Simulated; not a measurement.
The relaxed structure here is a generated cell of CdTe: the first start was made by placing the elements on the sites of a structure type, and the end was not matched to a known phase here, so it may be hypothetical. Known forms of CdTe include space group No. 216.

The end point of a relaxation of CdTe. Space group Pm-3m (No. 221), CsCl type. Computed with PBE (plane waves to 420 eV, PAW, scalar-relativistic).

```cif
data_CdTe
_chemical_formula_sum 'Cd1 Te1'
_space_group_name_H-M_alt 'Pm-3m'
_space_group_IT_number 221
_space_group_name_Hall '-P 4 2 3'
_cell_length_a 3.78334
_cell_length_b 3.78334
_cell_length_c 3.78334
_cell_angle_alpha 90.000
_cell_angle_beta 90.000
_cell_angle_gamma 90.000
loop_
_atom_site_label
_atom_site_type_symbol
_atom_site_symmetry_multiplicity
_atom_site_Wyckoff_symbol
_atom_site_fract_x
_atom_site_fract_y
_atom_site_fract_z
_atom_site_occupancy
Cd1 Cd 1 a 0.00000 0.00000 0.00000 1
Te1 Te 1 b 0.50000 0.50000 0.50000 1
```

For CdTe, the volume per atom is 27.08 Å³. The density is 7.36 g/cm³ and the band gap comes out as no gap (metallic). The density of states at the Fermi level is about 0.82 states/eV/atom (0.05 eV Fermi–Dirac broadening, 12×12×12 k-mesh). The shortest distances is Cd–Te 3.28 Å. The k-mesh is 12×12×12.

No spin polarisation in the result.

The run could not lower the symmetry of its start; a shaken copy of this end point relaxes with PBE to F-43m (No. 216), 0.54 eV/atom lower.
